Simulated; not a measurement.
# Response of ZrHg to small distortions

```xyz
2
Lattice="3.1480 0.0000 0.0000 0.0000 3.1480 0.0000 0.0000 0.0000 4.2817" Properties=species:S:1:pos:R:3 pbc="T T T"
Zr    1.5740    1.5740    2.1408
Hg    0.0000    0.0000    0.0000
```

Atom numbers follow the list: Zr1, Hg2.

Structure from Materials Project entry mp-2510 (possibly hypothetical), not relaxed further.

Spin–orbit coupling is left out, though it moves levels of the heavy atoms by tenths of an eV or more.

Method: DFT, PBEsol, all-electron LAPW, scalar-relativistic.

The runs use a Γ-centred 12×12×9 k mesh, Fermi–Dirac smearing of 0.03 eV, basis error target 0.5 meV/atom, no spin polarisation.

The unchanged cell is at -3.82 GPa.

In a metal, stresses and small energies carry noise from the k mesh.

x, y and z are the Cartesian axes of the cell as listed; fractional coordinates follow a strain, and an engineering shear is twice the off-diagonal strain component.

Q: With this change (z strained by +2 % at fixed volume), what becomes of the energy and stress?

A: Energy change +3 meV/atom; stress change (xx, yy, zz, yz, xz, xy) 0.41, 0.41, -1.36, 0.00, 0.00, 0.00 GPa, compression positive.

Q: With this change (z strained by +1.5 % at fixed volume), what becomes of the energy and stress?

A: Energy change +2 meV/atom; stress change (xx, yy, zz, yz, xz, xy) 0.30, 0.30, -1.01, 0.00, 0.00, 0.00 GPa, compression positive.

Q: With this change (atom 1 (Zr) moved by (0.0849, 0.0849, 0.0000) Å), what becomes of the energy and stress and forces?

A: Energy change +9 meV/atom; stress change (xx, yy, zz, yz, xz, xy) 0.26, 0.26, 0.42, 0.00, 0.00, 0.16 GPa, compression positive; change of the force on Zr1 (-0.220, -0.220, 0.000) eV/Å.

Q: What force constant does this one finite step give for Zr1 along its displacement (all its periodic images move with it)?

A: k = −ΔF·u/|u|² = 2.60 eV/Å², so the force pulls the atom back.

Time and hardware: 4 timed runs behind this (inputs of 2 atoms) took 27 to 61 s of wall time each, on one thread (processor not recorded). Launch command of the longest: `dft run input.yaml --threads 1 --pin off --max-ram 2048MiB --backend cpu --events-out ev --progress --plain --runs-dir out`. The program was a development build.
